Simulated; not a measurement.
Method: PBEsol, scalar-relativistic; no spin polarisation; PAW, 420 eV, 8×8×8 k-mesh, Gaussian smearing of 0.05 eV; PAW files: the program's generated set soft_2.

A crystal of composition XMg, relaxed at this level of theory, gives this pattern between 10° and 80°.

Cu Kα1 powder pattern (kinematic, no thermal factors).
2θ (°) (relative intensity): 20.17 (69), 33.22 (100), 39.17 (41), 47.70 (19), 52.28 (18), 59.36 (40), 63.37 (14), 69.75 (12), 73.45 (14), 79.47 (18)

Q: Which lattice and cell does the pattern come from?

A: Cubic, space group Fd-3m (No. 227), a = 7.621 Å, b = 7.621 Å, c = 7.621 Å, α = 90.00°, β = 90.00°, γ = 90.00°. The line positions fix the lattice at most, not the space group, and lines under 1 % of the strongest aren't listed; this is the group of the computed cell.

A compound XMg has these computed properties.

```yaml
Band_gap: zero (metallic)
Density_of_states_at_the_Fermi_level: 1.3 states/(eV·atom)
f_electrons_orthogonalised_atomic_orbitals: X 0.46
Formation_energy_from_the_elements_0_K_uncorrected: 0.33 eV/atom (unstable against the elements)
```

Sites: X on 8a, Mg on 8b.

Q: Which element is X?
A. Pa
B. Th
C. Ra
D. Ac

A: B. X is Th, so the compound is ThMg.

The structure was built from a prototype; whether the compound forms in it isn't claimed.

For elements this heavy, spin–orbit coupling would shift levels and gaps; it isn't included here.

Timing: 5 of the runs behind this (PBEsol single point; inputs of 4 atoms) took 2.5 to 13 s of wall time each (median 2.6 s), on 4 threads (processor not recorded). The program was a development build.
